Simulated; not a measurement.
LaInO3 in space group Pnma (No. 62; La on 4c, In on 4b, O on 4c, O on 8d) under volume change, r²SCAN (plane waves, PAW), shape and atoms relaxed at each volume.

| V (Å³/atom) | E − E(relaxed) (meV/atom) | P (GPa) | gap on the k-mesh (eV) |
|---|---|---|---|
| 12.809 | (withheld) | (withheld) | (withheld) |
| 13.232 | 28.1 | 11.31 | 3.96 |
| 13.654 | 6.6 | 5.18 | 3.72 |
| 14.076 | 0.0 | 0.00 | 3.50 |
| 14.499 | (withheld) | (withheld) | (withheld) |
| 14.921 | 22.4 | -8.01 | 3.08 |
| 15.343 | 47.6 | -11.03 | 2.89 |

Problem. Complete the blanks.

Solution. 
- 12.809, E − E(relaxed) (meV/atom): 67.2
- 12.809, P (GPa): 18.55
- 12.809, gap on the k-mesh (eV): 4.20
- 14.499, E − E(relaxed) (meV/atom): 5.9
- 14.499, P (GPa): -4.37
- 14.499, gap on the k-mesh (eV): 3.29

Problem. What does a third-order Birch–Murnaghan fit give for V₀, B₀ and B′?

Solution. V₀ = 14.08 Å³/atom, B₀ = 157 GPa, B′ = 4.7.

Problem. How does the gap respond to pressure near equilibrium?

Solution. dE_g/d ln V ≈ -7.3 eV, so dE_g/dP = −(dE_g/d ln V)/B₀ ≈ 46 meV/GPa (for the gap sampled on this mesh).

The workflow started from a Materials Project entry (that database holds measured and hypothetical structures alike); the Crystallography Open Database files this formula in space group No. 62, but the cells were not matched. Its standing as an ambient phase is unchecked. The r²SCAN relaxation kept the symmetry of its start; whether a distortion lowers the energy is not shown. Scalar-relativistic: spin–orbit coupling is off unless named, which matters more the heavier the elements.

Potentials: the later of the program's two PAW sets.
